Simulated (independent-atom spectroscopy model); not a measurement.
# X-ray reflectivity of V / SiC

Calculated: specular X-ray reflectivity by Parratt recursion with Névot-Croce roughness and Henke factors; no beam divergence or background; θ is the grazing angle of incidence, not 2θ. Photon energy 10000 eV; layers from the top.

```csv
layer,density (g/cm³),thickness (nm),roughness of its top (nm)
V,5.79,34.6,0.23
SiC,3.21,substrate,0.45
```

(θ (°), log₁₀ R): (0.070, -0.02), (0.090, -0.02), (0.110, -0.03), (0.130, -0.03), (0.150, -0.04), (0.170, -0.05), (0.190, -0.06), (0.210, -0.07), (0.230, -0.09), (0.250, -0.14), (0.270, -0.30), (0.290, -0.82), (0.310, -0.80), (0.330, -1.26), (0.350, -1.40), (0.370, -1.27), (0.390, -1.55), (0.410, -2.01), (0.430, -1.78), (0.450, -1.71), (0.470, -1.97), (0.490, -2.41), (0.510, -2.22), (0.530, -2.06), (0.550, -2.20), (0.570, -2.61), (0.590, -2.71), (0.610, -2.43), (0.630, -2.40), (0.650, -2.65), (0.670, -3.04), (0.690, -2.89), (0.710, -2.67), (0.730, -2.71), (0.750, -3.02), (0.770, -3.32), (0.790, -3.07), (0.810, -2.90), (0.830, -2.99), (0.850, -3.32)

The reflectivity stays below one half from 0.29° on. Away from its ends the grid shows 7 minima deeper than 0.02 in log₁₀ R, and log₁₀ R is -3.3 at 0.85°.
